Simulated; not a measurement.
A distorted cell of NaCuO₂ (space group C2/m):

```
CELL_PARAMETERS angstrom
      3.31711    -1.41717     0.00000
      3.31711     1.41717     0.00000
     -3.22701     0.00000     5.42343
ATOMIC_POSITIONS crystal
  Na 0.00000 0.00000 0.50000
  Cu 0.00000 0.00000 0.00000
  O  0.57155 0.57155 0.21856
  O  0.42845 0.42845 0.78144
```

Calculation: r2SCAN (plane waves to 500 eV, PAW, scalar-relativistic). k mesh 13×13×7 (Γ-centred), Fermi-Dirac smearing 0.05 eV. E stands for the smeared free energy. Stress and pressure are positive under compression. NaCuO2 is run without spin polarisation and with no Hubbard U. NaCuO2 was relaxed with its symmetry unable to fall.

Question: What is the stress tensor (GPa)?

Answer: 
```
   -4.1      0.0      1.2
    0.0    -12.8      0.0
    1.2      0.0     -7.3
```
The pressure, a third of the trace, is -8.1 GPa.

Question: It is the relaxed cell scaled evenly to V/V₀ = 1.120, atoms relaxed where free. What is its energy relative to the relaxed cell?

Answer: 38.2 meV/atom.

(Under strain, the slope of the energy per volume gives the stress and its curvature an elastic modulus.)
